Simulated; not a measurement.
SiOs (CsCl type, Pm-3m) at seven volumes, plane-wave PAW PBEsol, scaled uniformly. One row is withheld.

```json
[
 {"V (Å³/atom)": "11.492", "P (GPa)": "36.48"},
 {"V (Å³/atom)": "11.871", "P (GPa)": "22.20"},
 {"V (Å³/atom)": "12.250", "P (GPa)": "10.14"},
 {"V (Å³/atom)": "12.628", "P (GPa)": "-0.01"},
 {"V (Å³/atom)": "13.007", "P (GPa)": "-8.39"},
 {"V (Å³/atom)": "13.386", "P (GPa)": "-15.50"},
 {"V (Å³/atom)": "13.765", "P (GPa)": "?"}
]
```

Task: Fit the shown pressures and predict the withheld one.

Result: Third-order Birch–Murnaghan: P = (3/2)B₀(x^(7/2) − x^(5/2))[1 + (3/4)(B′ − 4)(x − 1)] with x = (V₀/V)^(2/3). Least squares on the six rows gives V₀ = 12.631 Å³/atom, B₀ = 307.3 GPa, B′ = 4.84. At V = 13.765, x = 0.9443 and P = -21.47 GPa. The run itself gave -21.66 GPa.

The first step of the workflow began from a Materials Project structure, measured or hypothetical; the Crystallography Open Database copy checked does not list it. COD files the formula under space group No. 198. Its standing as an ambient phase is unchecked. The cell was relaxed with PBEsol under the symmetry of its start; its stability against distortions is not shown here. No spin polarisation was allowed. Scalar-relativistic: spin–orbit coupling is off unless named, which matters more the heavier the elements.

Potentials: the later of the program's two PAW sets.
